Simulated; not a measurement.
A starting guess for TiO$_{2}$:

```yaml
crystal:
  lattice:
    - [-1.89250, 1.89250, 4.75700]
    - [1.89250, -1.89250, 4.75700]
    - [1.89250, 1.89250, -4.75700]
  atoms:
    - { symbol: Ti, position: [0.50000, 0.50000, 0.00000] }
    - { symbol: Ti, position: [0.25000, 0.75000, 0.50000] }
    - { symbol: O, position: [0.29190, 0.29190, 0.00000] }
    - { symbol: O, position: [0.04190, 0.54190, 0.50000] }
    - { symbol: O, position: [0.45810, 0.95810, 0.50000] }
    - { symbol: O, position: [0.70810, 0.70810, 0.00000] }
```

### Question
What pressure and largest force component does PBE in a plane-wave PAW code find here?

### Answer
5.1 GPa and 0.10 eV/Å.

### Question
Cell and atoms are relaxed under the start's symmetry. What changes?

### Answer
The volume grows by 2.7 % and the energy changes by -5 meV/atom; space group I4_1/amd. Structure at the end of this first relaxation, on a 9×9×9 k-mesh:
```yaml
crystal:
  lattice:
    - [-1.89961, 1.89961, 4.84849]
    - [1.89961, -1.89961, 4.84849]
    - [1.89961, 1.89961, -4.84849]
  atoms:
    - { symbol: Ti, position: [0.50000, 0.50000, 0.00000] }
    - { symbol: Ti, position: [0.25000, 0.75000, 0.50000] }
    - { symbol: O, position: [0.29350, 0.29350, 0.00000] }
    - { symbol: O, position: [0.04350, 0.54350, 0.50000] }
    - { symbol: O, position: [0.45650, 0.95650, 0.50000] }
    - { symbol: O, position: [0.70650, 0.70650, 0.00000] }
```

The cell was relaxed with PBE under the symmetry of its start. No spin polarisation was allowed.

Potentials: the later of the program's two PAW sets.
